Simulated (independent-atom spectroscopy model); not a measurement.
k-ratios are calculated against notional pure-element standards by Monte Carlo with 8000 tracks; absorption is included, secondary fluorescence is not, and H to Be give no line.

Question: At 10 keV and take-off angle 52.5° a compound of density 6.082 g/cm³ gives the k-ratios Cr Kα 0.207, Hg Mα 0.278, Se Lα 0.380, S Kα 0.0634. It holds only these elements. What is its simplest formula?

Answer: The composition follows by iterating the matrix correction: Cr₂HgSe₃S, with mass fractions Cr 18.1 %, Hg 35.0 %, Se 41.3 %, S 5.6 %. The matrix corrections, mass fraction over k-ratio, are Cr 0.88, Hg 1.26, Se 1.09, S 0.88; the escaping fractions of the generated X-rays are Cr 0.98, Hg 0.85, Se 0.80, S 0.86.

Run: 2.4 s of CPU time on 1 thread of Intel(R) Xeon(R) Processor @ 2.60GHz (shared host), peak memory 0.87 GiB. The time includes the standards where they had not yet been cached.
